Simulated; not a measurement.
ZrMo2:
Space group Fd-3m, origin choice 1 (No. 227); a = b = c = 7.532 Å, α = β = γ = 90.00°

```json
[
 {"atom": "Mo", "site": "16d", "symmetry": ".-3m", "x": "0.6250", "y": "0.6250", "z": "0.6250"},
 {"atom": "Zr", "site": "8a", "symmetry": "-43m", "x": "0.0000", "y": "0.0000", "z": "0.0000"}
]
```
(The calculation used a cell of 6 atoms; values per cell refer to that cell.)

Relaxed with PBEsol in a plane-wave PAW code. Indices refer to the conventional cell of Fd-3m, a = 7.532 Å, b = 7.532 Å, c = 7.532 Å, α = 90.00°, β = 90.00°, γ = 90.00°.

Question: Simulate the powder diffraction pattern (neutron, λ = 1.5401 Å; lines above 1 %) up to 2θ = 90°.

Answer: Simulated powder pattern, neutron, λ = 1.5401 Å (kinematic, ideal powder, no thermal factors, coherent scattering alone; the 30 strongest lines at most, above 1 %, up to 2θ = 90°):

```json
[
 {"2θ (°)": "20.40", "d (Å)": "4.349", "I/Imax (%)": "2.3", "hkl": "(111)"},
 {"2θ (°)": "33.62", "d (Å)": "2.663", "I/Imax (%)": "25", "hkl": "(220)"},
 {"2θ (°)": "39.64", "d (Å)": "2.271", "I/Imax (%)": "100", "hkl": "(311)"},
 {"2θ (°)": "41.48", "d (Å)": "2.174", "I/Imax (%)": "40", "hkl": "(222)"},
 {"2θ (°)": "48.28", "d (Å)": "1.883", "I/Imax (%)": "5.0", "hkl": "(400)"},
 {"2θ (°)": "52.93", "d (Å)": "1.728", "I/Imax (%)": "1.2", "hkl": "(331)"},
 {"2θ (°)": "60.11", "d (Å)": "1.538", "I/Imax (%)": "18", "hkl": "(422)"},
 {"2θ (°)": "64.18", "d (Å)": "1.450", "I/Imax (%)": "60", "hkl": "(511)+(333)"},
 {"2θ (°)": "70.67", "d (Å)": "1.332", "I/Imax (%)": "61", "hkl": "(440)"},
 {"2θ (°)": "74.43", "d (Å)": "1.273", "I/Imax (%)": "1.5", "hkl": "(531)"},
 {"2θ (°)": "80.57", "d (Å)": "1.191", "I/Imax (%)": "13", "hkl": "(620)"},
 {"2θ (°)": "84.19", "d (Å)": "1.149", "I/Imax (%)": "32", "hkl": "(533)"},
 {"2θ (°)": "85.40", "d (Å)": "1.136", "I/Imax (%)": "42", "hkl": "(622)"}
]
```

The workflow started from an entry of the Crystallography Open Database (COD). Its standing as an ambient phase is unchecked. Symmetry was held in the PBEsol relaxation; whether a distortion lowers the energy is not shown. No spin polarisation was allowed.

Potentials: the later of the program's two PAW sets.
